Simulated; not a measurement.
**A failed SCF run of Fe3N**

The cell (8 atoms) is Fe3N in the coordinates of a database entry, unrelaxed (space group P6_322). Source: COD entry 2310869; it may be a high-temperature, high-pressure or metastable form.

Theory: DFT, LDA, PAW, plane waves, scalar-relativistic.

```yaml
crystal:
  lattice:
    - [4.71600182, 0.0, 0.0]
    - [-2.35800091, 4.08417738, 0.0]
    - [0.0, 0.0, 4.394]
  atoms:
    - { symbol: Fe, position: [0.0, 0.66655, 0.0] }
    - { symbol: Fe, position: [0.33345, 0.33345, 0.0] }
    - { symbol: Fe, position: [0.66655, 0.0, 0.0] }
    - { symbol: Fe, position: [0.33345, 0.0, 0.5] }
    - { symbol: Fe, position: [0.66655, 0.66655, 0.5] }
    - { symbol: Fe, position: [0.0, 0.33345, 0.5] }
    - { symbol: "N", position: [0.33333333, 0.66666667, 0.25] }
    - { symbol: "N", position: [0.66666667, 0.33333333, 0.75] }
hamiltonian:
  xc: lda
  pseudopotentials: { kind: paw }
basis:
  ecutwfc: 420
kpoints:
  mp_grid: { grid: [5, 5, 5] }
scf:
  occupations: { method: gaussian, width: 0.05 }
  lower_state_search: "off"
  algorithm: density_mixing
  max_iter: 60
  mixing: { algorithm: anderson, ndim: 1, beta: 1.0, preconditioner: kerker }
output:
  forces: true
  stress: true
```

The starting density is a sum of atomic densities corrected by a trained network, so it is already close to self-consistency.

Spin is off, though the compound may be magnetic.

Command:
```sh
dft run input.yaml --threads 2 --pin off --max-ram 5120MiB --backend cpu --events-out ev --progress --plain --runs-dir out
```

Wall time and machine: 58 s on 2 threads of Intel(R) Xeon(R) 6975P-C (Granite Rapids), on a shared host, peak memory 0.39 GiB.

```
SCF iter   1: F=—  HF=-27266.871677 eV  |F-HF|=—  |Δ(HF+E_count)|=         —  Δρ=2.04e-2  dr2=1.32e-1  ethr=1.77e-3  ⟨swp⟩=5.4  Hψ=2928  notcnv=0
SCF iter   2: F=—  HF=-27266.878817 eV  |F-HF|=—  |Δ(HF+E_count)|=   7.14e-3  Δρ=1.85e-2  dr2=1.37e-1  ethr=1.24e-4  ⟨swp⟩=3.0  Hψ=2133  notcnv=0  defer=40
SCF iter   3: F=—  HF=-27266.980791 eV  |F-HF|=—  |Δ(HF+E_count)|=   1.02e-1  Δρ=3.36e-2  dr2=5.88e-1  ethr=1.24e-4  ⟨swp⟩=3.0  Hψ=1897  notcnv=0  defer=40
SCF iter   4: F=—  HF=-27267.462575 eV  |F-HF|=—  |Δ(HF+E_count)|=   4.82e-1  Δρ=7.15e-2  dr2=2.91e0  ethr=1.24e-4  ⟨swp⟩=3.5  Hψ=2393  notcnv=0  defer=41
SCF iter   5: F=—  HF=-27269.778239 eV  |F-HF|=—  |Δ(HF+E_count)|=    2.32e0  Δρ=1.51e-1  dr2=1.31e1  ethr=1.24e-4  ⟨swp⟩=4.3  Hψ=2711  notcnv=0  defer=38
SCF iter   6: F=—  HF=-27280.374981 eV  |F-HF|=—  |Δ(HF+E_count)|=    1.06e1  Δρ=3.47e-1  dr2=7.15e1  ethr=1.24e-4  ⟨swp⟩=5.0  Hψ=3422  notcnv=0  defer=37
SCF iter   7: F=—  HF=-27335.833052 eV  |F-HF|=—  |Δ(HF+E_count)|=    5.55e1  Δρ=6.90e-1  dr2=2.71e2  ethr=1.24e-4  ⟨swp⟩=9.7  Hψ=4200  notcnv=0  defer=31
SCF iter   8: F=—  HF=-27526.625862 eV  |F-HF|=—  |Δ(HF+E_count)|=    1.91e2  Δρ=1.43e0  dr2=1.16e3  ethr=1.24e-4  ⟨swp⟩=7.6  Hψ=4756  notcnv=0  defer=43
SCF iter   9: F=—  HF=-28258.617499 eV  |F-HF|=—  |Δ(HF+E_count)|=    7.32e2  Δρ=2.12e0  dr2=2.40e3  ethr=1.24e-4  ⟨swp⟩=18.7  Hψ=10604  notcnv=0  defer=62
SCF iter  10: F=—  HF=-28511.077877 eV  |F-HF|=—  |Δ(HF+E_count)|=    2.52e2  Δρ=2.47e0  dr2=2.98e3  ethr=1.24e-4  ⟨swp⟩=13.8  Hψ=10075  notcnv=0  defer=29
[... 40 iterations left out ...]
SCF iter  51: F=—  HF=-29778.043072 eV  |F-HF|=—  |Δ(HF+E_count)|=    5.97e2  Δρ=2.85e0  dr2=3.79e3  ethr=1.24e-4  ⟨swp⟩=17.4  Hψ=13859  notcnv=0  defer=102
SCF iter  52: F=—  HF=-29181.258685 eV  |F-HF|=—  |Δ(HF+E_count)|=    5.97e2  Δρ=2.85e0  dr2=3.79e3  ethr=1.24e-4  ⟨swp⟩=17.0  Hψ=13127  notcnv=0  defer=43
SCF iter  53: F=—  HF=-29778.042735 eV  |F-HF|=—  |Δ(HF+E_count)|=    5.97e2  Δρ=2.85e0  dr2=3.79e3  ethr=1.24e-4  ⟨swp⟩=17.7  Hψ=14110  notcnv=0  defer=90
SCF iter  54: F=—  HF=-29181.246692 eV  |F-HF|=—  |Δ(HF+E_count)|=    5.97e2  Δρ=2.85e0  dr2=3.79e3  ethr=1.24e-4  ⟨swp⟩=16.3  Hψ=12993  notcnv=0  defer=54
SCF iter  55: F=—  HF=-29778.033284 eV  |F-HF|=—  |Δ(HF+E_count)|=    5.97e2  Δρ=2.85e0  dr2=3.79e3  ethr=1.24e-4  ⟨swp⟩=17.3  Hψ=14261  notcnv=0  defer=88
SCF iter  56: F=—  HF=-29181.239724 eV  |F-HF|=—  |Δ(HF+E_count)|=    5.97e2  Δρ=2.85e0  dr2=3.79e3  ethr=1.24e-4  ⟨swp⟩=17.0  Hψ=13399  notcnv=0  defer=54
SCF iter  57: F=—  HF=-29778.043159 eV  |F-HF|=—  |Δ(HF+E_count)|=    5.97e2  Δρ=2.85e0  dr2=3.79e3  ethr=1.24e-4  ⟨swp⟩=18.2  Hψ=14325  notcnv=0  defer=74
SCF iter  58: F=—  HF=-29181.233342 eV  |F-HF|=—  |Δ(HF+E_count)|=    5.97e2  Δρ=2.85e0  dr2=3.79e3  ethr=1.24e-4  ⟨swp⟩=1.5  Hψ=14370  notcnv=0
SCF iter  59: F=—  HF=-29778.040567 eV  |F-HF|=—  |Δ(HF+E_count)|=    5.97e2  Δρ=2.85e0  dr2=3.79e3  ethr=1.24e-4  ⟨swp⟩=18.4  Hψ=24968  notcnv=0
SCF iter  60: F=—  HF=-29181.310143 eV  |F-HF|=—  |Δ(HF+E_count)|=    5.97e2  Δρ=2.85e0  dr2=3.79e3  ethr=1.24e-4  ⟨swp⟩=1.5  Hψ=12093  notcnv=0
did not converge after 60 iterations: dr2 = 3.79e3 (threshold 1.00e-7), under the density mixer `anderson` [...]
```

Task: What is the cause, and what cures it?

Result: The run falls into a cycle of 2 steps and the residual stays around 4e+03 eV: the energy estimate swings by 600 eV, as each step overshoots and the next one undoes it. The setting at fault is “linear mixing, β 1.0, Kerker”: with the default settings (MSR1 mixing, preconditioner Kerker) the same cell converges in 9 iterations, with no gap on the k-mesh. Simple mixing is stable only while β stays under 2 divided by the largest eigenvalue of the (preconditioned) dielectric matrix; here it overshoots. Changes that cure it: a switch to direct minimisation allowed after 20 iterations, with a limit of 60 (30 iterations); mixing history raised to 8 (10 iterations); β lowered to 0.25 (33 iterations). No help: preconditioner removed (cycles, last residual 2e+04 eV).
